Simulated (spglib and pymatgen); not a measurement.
## SmMg₃: a form to analyse

Space group Fm-3m (No. 225); a = b = c = 7.350 Å, α = β = γ = 90.00°

| atom | site | symmetry | x | y | z |
|---|---|---|---|---|---|
| Sm | 4a | m-3m | 0.0000 | 0.0000 | 0.0000 |
| Mg | 4b | m-3m | 0.5000 | 0.5000 | 0.5000 |
| Mg | 8c | -43m | 0.2500 | 0.2500 | 0.2500 |

Q: List the strongest reflections for Cu Kα radiation (λ = 1.54184 Å).

A: Simulated powder pattern, Cu Kα, λ = 1.54184 Å (kinematic, ideal powder, no thermal factors, no anomalous dispersion; the 30 strongest lines at most, above 1 %, up to 2θ = 90°):

```csv
2θ (°),I/Imax (%),hkl
20.93,68,(111)
24.22,36,(200)
34.52,100,(220)
40.71,38,(311)
42.61,11,(222)
49.61,18,(400)
54.41,16,(331)
55.95,15,(420)
61.84,36,(422)
66.05,12,(511)+(333)
72.79,11,(440)
76.71,12,(531)
78.00,7.2,(442)+(600)
83.11,15,(620)
86.91,4.6,(533)
88.17,4.4,(622)
```

The structure is the DFT-relaxed one (GGA, GGA+U or r2SCAN) of Materials Project entry mp-30779. (spglib and pymatgen; tolerance 0.01 Å.)
